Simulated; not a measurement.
An input:

Input:
```yaml
crystal:
  lattice:
    - [0.0, 4.2294432205, 4.3180939653]
    - [2.4779150434, 0.0, 4.3180939653]
    - [2.4779150434, 4.2294432205, 0.0]
  atoms:
    - { symbol: Ti, position: [0.75, 0.75, 0.75] }
    - { symbol: Ti, position: [0.5, 0.5, 0.5] }
    - { symbol: Ge, position: [0.0804779373, 0.4195220627, 0.0804779373] }
    - { symbol: Ge, position: [0.4195220627, 0.0804779373, 0.4195220627] }
    - { symbol: Ge, position: [0.1695220627, 0.8304779373, 0.1695220627] }
    - { symbol: Ge, position: [0.8304779373, 0.1695220627, 0.8304779373] }
kpoints:
  mp_grid: { grid: [11, 11, 11] }
  band_path:
    path:
      - [[0.0, 0.0, 0.0], [0.5, 0.0, 0.5], [1.0, 0.5, 0.5], [0.5, 0.5, 0.0], [0.0, 0.0, 0.0], [0.0, 0.4181361015, 0.4181361015]]  # Γ-Y-T-Z-Γ-Σ_0
      - [[1.0, 0.5818638985, 0.5818638985], [1.0, 0.5, 0.5]]  # U_0-T
      - [[0.5, 0.0, 0.5], [0.5, 0.2465127294, 0.7465127294]]  # Y-C_0
      - [[0.5, 0.7534872706, 0.2534872706], [0.5, 0.5, 0.0]]  # A_0-Z
      - [[0.0, 0.0, 0.0], [0.5, 0.5, 0.5]]  # Γ-L
    npoints: 12
basis: { xc_grid: 2 }
hamiltonian:
  xc: lda
  pseudopotentials: { kind: paw }
scf:
  n_extra_bands: 12
  convergence: { dr2_threshold: 0.0000000001 }
  occupations: { method: gaussian, width: 0.05 }
checkpoint: { write: metal.run }
output:
  forces: true
  stress: true
  eigenvalues: true
  cutoff_correction: 700 eV
  dos:
    e_range: [-15.0, 12.0]
    de: 0.05
    nscf_kmesh: { grid: [16, 16, 16] }
    projected: { site_lists: { cell: [Ge, Ti] } }
```

Q: How many symmetry operations and irreducible k-points will the run report?

A: 8 operations, 216 of 1331 k-points.

Q: With a cutoff of 420 eV, how many plane waves at Γ?

A: 1753.

It took about 4 core-minutes (a rough figure) on shared server cores.

Space group Fddd. The first step of the workflow began from a Materials Project structure, measured or hypothetical; the Crystallography Open Database files this formula in space group No. 70, but the cells were not matched. Whether it is the stable phase at ambient conditions was not checked. Symmetry was held in the LDA relaxation; its stability against distortions is not shown here. The run is not spin-polarised.

Potentials: the later of the program's two PAW sets.

The program is a plane-wave DFT code.
